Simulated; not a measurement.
C2H4 on the (110) surface of Li, space group Im-3m (No. 229) (top face towards +c; held atoms: 1, 2, 3, 4), one molecule per 31.3 Å². Starting structure (upright, lowest atom H over a hollow Li-Li-Li site; the molecule's atoms stand last):

```yaml
crystal:
  lattice:
    - [5.75916, 0.00000, 0.00000]
    - [-1.91972, 5.42979, 0.00000]
    - [0.00000, 0.00000, 25.12653]
  atoms:
    - { symbol: Li, position: [0.25000, 0.25000, 0.31839] }
    - { symbol: Li, position: [0.25000, 0.75000, 0.31839] }
    - { symbol: Li, position: [0.75000, 0.25000, 0.31839] }
    - { symbol: Li, position: [0.75000, 0.75000, 0.31839] }
    - { symbol: Li, position: [0.50000, 0.50000, 0.40949] }
    - { symbol: Li, position: [0.50000, 0.00000, 0.40949] }
    - { symbol: Li, position: [0.00000, 0.50000, 0.40949] }
    - { symbol: Li, position: [0.00000, 0.00000, 0.40949] }
    - { symbol: Li, position: [0.75000, 0.75000, 0.50017] }
    - { symbol: Li, position: [0.75000, 0.25000, 0.50017] }
    - { symbol: Li, position: [0.25000, 0.75000, 0.50017] }
    - { symbol: Li, position: [0.25000, 0.25000, 0.50017] }
    - { symbol: C, position: [0.05816, 0.72377, 0.66604] }
    - { symbol: C, position: [0.05816, 0.72377, 0.61306] }
    - { symbol: H, position: [0.19965, 0.86423, 0.68779] }
    - { symbol: H, position: [0.91667, 0.58333, 0.68779] }
    - { symbol: H, position: [0.91667, 0.58333, 0.59131] }
    - { symbol: H, position: [0.19965, 0.86423, 0.59131] }
```

Level of theory: DFT PBE+D3(BJ), scalar-relativistic, plane waves, PAW. Settings: cutoff 420 eV, Γ-centred mesh 4×4×1 on the computed 18-atom cell, Gaussian smearing of 0.10 eV; no spin polarisation. A dipole correction removes the field between periodic images along c.

E_ads is per molecule, from the clean relaxed slab and the free relaxed molecule; negative means bound; no zero-point or thermal terms, forces under 0.04 eV/Å, and the free molecule is spin-polarised where open-shell. Heights count from the highest slab atom.

**Question.** What does it relax to?

**Answer.** E_ads = -0.41 eV; the molecule stays whole. Final structure after 35 steps:

```yaml
crystal:
  lattice:
    - [5.75916, 0.00000, 0.00000]
    - [-1.91972, 5.42979, 0.00000]
    - [0.00000, 0.00000, 25.12653]
  atoms:
    - { symbol: Li, position: [0.25000, 0.25000, 0.31839] }
    - { symbol: Li, position: [0.25000, 0.75000, 0.31839] }
    - { symbol: Li, position: [0.75000, 0.25000, 0.31839] }
    - { symbol: Li, position: [0.75000, 0.75000, 0.31839] }
    - { symbol: Li, position: [0.53780, 0.46576, 0.40857] }
    - { symbol: Li, position: [0.49856, 0.95467, 0.41114] }
    - { symbol: Li, position: [0.04257, 0.48666, 0.40992] }
    - { symbol: Li, position: [0.00968, 0.97125, 0.41186] }
    - { symbol: Li, position: [0.70572, 0.75140, 0.50049] }
    - { symbol: Li, position: [0.74077, 0.25447, 0.49489] }
    - { symbol: Li, position: [0.20382, 0.77040, 0.50926] }
    - { symbol: Li, position: [0.24559, 0.27458, 0.49765] }
    - { symbol: C, position: [0.06528, 0.81109, 0.59762] }
    - { symbol: C, position: [0.24199, 0.70265, 0.60071] }
    - { symbol: H, position: [0.10943, 0.00990, 0.60120] }
    - { symbol: H, position: [0.86956, 0.70119, 0.59724] }
    - { symbol: H, position: [0.19478, 0.50304, 0.60200] }
    - { symbol: H, position: [0.43560, 0.81048, 0.60640] }
```

Each end is the local minimum that its start leads to.

Wall time of the runs, where recorded: PBE+D3(BJ) cell relaxation, 1.9 s on one thread; PBE+D3(BJ) single point (3 runs, 6 to 18 atoms), 5.3 to 14 s each on 2 threads; PBE+D3(BJ) relaxation (4 runs, 12 to 18 atoms), 8.8 s to 12 min each on 2 threads. They ran on various AMD EPYC, Arm Neoverse and Intel Xeon processors. Launch command of the longest: `dft run input.yaml --threads 2 --pin off --max-ram 5120MiB --backend cpu --events-out ev --progress --plain --runs-dir out`. Each time covers all that its run computed. The hosts were shared, so the times are rough. The program was a development build.
